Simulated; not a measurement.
Relaxed TiC (rock salt):

```
CELL_PARAMETERS angstrom
      0.00000     4.29324     4.29324
      2.14662     0.00000     2.14662
      2.14662     2.14662     0.00000
ATOMIC_POSITIONS crystal
  Ti 0.00000 0.00000 0.00000
  Ti 0.50000 0.00000 0.00000
  C  0.25000 0.50000 0.50000
  C  0.75000 0.50000 0.50000
```

A phonon eigenvector at L = (0.5, 0.0, 0.0) is frozen into this cell: atom i moves by Q times the vector below, so Q is the largest atomic displacement, in Å. The cell is held. (q is in reciprocal vectors of the primitive cell; the cell shown is doubled to hold the pattern.)

```
atom       x       y       z
----  ------  ------  ------
C3    -0.577   0.577   0.577
C4     0.577  -0.577  -0.577
```

Atoms not listed stay in place.

All values below come from PBEsol (plane waves to 420 eV, PAW, scalar-relativistic). k mesh 19×19×19 (Γ-centred), Fermi-Dirac smearing 0.05 eV. The energy includes the smearing's −TS. With partly filled bands, energies and forces of such displacements shift with the k mesh and the smearing. The relaxation of TiC began in Pnma and ended in this group. TiC is run without spin polarisation. TiC was relaxed with its symmetry unable to fall. The zero of ΔE is the undisplaced structure.

The scan covers Q from -0.180 to 0.180 Å in 13 points.

Question: Which space group does the distorted structure have?

Answer: R-3m (No. 166), lowered from Fm-3m.

Question: Is this a single well or a double well?

Answer: A single well with its minimum at or next to zero displacement.

Question: What is the energy change at Q = 0.180 Å?

Answer: 757 meV/cell.

Question: What harmonic wavenumber does the curvature at Q = 0 give?

Answer: 732 cm⁻¹.

(For displaced atoms, the force is minus the slope of the energy, and its curvature is a force constant, which sets phonon frequencies.)
